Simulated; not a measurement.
In HSE06 (plane waves, PAW), MgSe in the wurtzite structure (P6_3mc) relaxes to a = 4.230 Å, c = 6.811 Å. Mg has 4 nearest neighbours from 2.58 Å (tetrahedral); Se has 4 nearest neighbours from 2.58 Å (tetrahedral).

It is gapped at this level: 3.61 eV (direct). The valence maximum lies at Γ and the conduction minimum at Γ.

The bulk modulus is 48.8 GPa. Bader charges are Mg +1.64, Se -1.64 e.

A made-up cell: these elements were put on the sites of a structure type; the Crystallography Open Database copy checked does not list it. COD files the formula under space group No. 225, so this cell is another polymorph or a model. Its standing as an ambient phase is unchecked. Symmetry was held in the HSE06 relaxation; its stability against distortions is not shown here. The hybrid was solved on a coarse mesh, the path and, where they were found, the r²SCAN edge points; its band edges are the extreme levels among these. Spin–orbit coupling is left out wherever it is not named.

Potentials: the later of the program's two PAW sets.
